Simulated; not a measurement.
An input:

Input:
```yaml
crystal:
  lattice:
    - [-2.0872685478, 2.0872685478, 4.8828503246]
    - [2.0872685478, -2.0872685478, 4.8828503246]
    - [2.0872685478, 2.0872685478, -4.8828503246]
  atoms:
    - { symbol: Sr, position: [0.5990042719, 0.5990042719, 0.0] }
    - { symbol: Si, position: [0.0021885849, 0.0021885849, 0.0] }
    - { symbol: Si, position: [0.3498824546, 0.8498824546, 0.5] }
    - { symbol: Si, position: [0.8498824546, 0.3498824546, 0.5] }
    - { symbol: Ni, position: [0.244732234, 0.244732234, 0.0] }
kpoints:
  mp_grid: { grid: [14, 14, 14] }
hamiltonian:
  xc: r2scan
  pseudopotentials: { kind: paw }
scf:
  occupations: { method: gaussian, width: 0.05 }
relax:
  f_tol: 0.01
  max_steps: 60
  cell: { stress_tol: 0.015 }
output: { eigenvalues: true }
```

### Question
How many symmetry operations and irreducible k-points will the run report?

### Answer
8 operations, 244 of 2744 k-points.

### Question
With a cutoff of 500 eV, how many plane waves at Γ?

### Answer
2153.

It took roughly 6 core-minutes on shared server cores.

Space group I4mm. The workflow started from a Materials Project entry (that database holds measured and hypothetical structures alike); the Crystallography Open Database copy checked does not list it. Whether it is the stable phase at ambient conditions was not checked. The cell was relaxed with r²SCAN under the symmetry of its start; its stability against distortions is not shown here. The run is not spin-polarised.

Potentials: the later of the program's two PAW sets.

The program is a plane-wave DFT code.
